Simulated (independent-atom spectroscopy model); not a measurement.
**Pr₃TiSb₅: X-ray fluorescence**

Material: Pr₃TiSb₅, density 7.253 g/cm³ (from a DFT-relaxed cell). Calculated with the Sherman equation for a thick sample under monochromatic light: primary fluorescence only, ideal detector. Only a fixed set of main lines is modelled (Kα, Kβ; from Sc Lℓ, Lη, Lα, Lβ1-4,6,15, Lγ1-3; from Gd Mα and Mβ, which are rough), and Siegbahn partners within 80 eV are merged at their weighted mean. Lines under 1 keV or 0.3 % are left out.

Conditions: 40 keV photons, incidence 60°, take-off 40° from the surface.

```
energy (keV)  assignment  relative intensity  depth (μm)
       3.604    Sb Lα1,2                0.46         1.7
      26.111      Sb Kα2                52.9          38
      26.359      Sb Kα1               100.0          38
      29.710    Sb Kβ1,3                33.5          45
      30.393      Sb Kβ2                 6.7          47
```

The depth is the 1/e sampling depth of each line in this geometry.

No peak is listed for Pr, Ti: its lines are not excited, lie outside the range or fall under the cut.
